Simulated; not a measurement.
BaF2, in the lowest among the structures calculated here: Fm-3m (No. 225), cF12, fluorite type; a = b = c = 6.1374 Å, α = β = γ = 90.00°; Ba 4a (0.000, 0.000, 0.000); F 8c (0.250, 0.250, 0.250). Level of theory: PBEsol (plane waves to 420 eV, PAW, scalar-relativistic). Element references, the lowest calculated here: Ba (Im-3m), F (R-3m, a generated molecular cell); gases are represented by their molecular solids.

Question: What is the computed formation energy of this Fm-3m form of BaF2 from the elements (PBEsol)?

Answer: -3.90 eV/atom.

Static energies, no anion corrections, no zero-point energy. Values are rounded to 0.01 eV/atom. The compounds carry no spin polarisation.
